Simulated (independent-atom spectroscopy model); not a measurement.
Calculated for a thin film: kinematic factor at the mean atomic weight, Rutherford cross section in the laboratory frame with L'Ecuyer screening, area = atoms × cross section. Energy loss, isotope splitting and nuclear resonances are left out, resolution is ideal, and atoms about as light as the ion give no peak. Conditions: 2 MeV ⁴He ions, scattering angle 165°.

**Question.** Every element of the compound shows at least one peak. Which elements are present, and in what ratio?

```csv
energy (keV),relative intensity
629,1.6
1138,22.3
1281,100.0
```

In this model the signal per atom, relative to the largest, is 0.148 for the peak at 629, 0.669 for the peak at 1138, 1.00 for the peak at 1281.

**Answer.** Si₃NCl₉. Assignments: 629 N, 1138 Si, 1281 Cl. Intensity over signal per atom gives N 1.6/0.148 ≈ 11, Si 22.3/0.669 ≈ 33, Cl 100.0/1.00 ≈ 100, in the ratio 1 : 3 : 9.
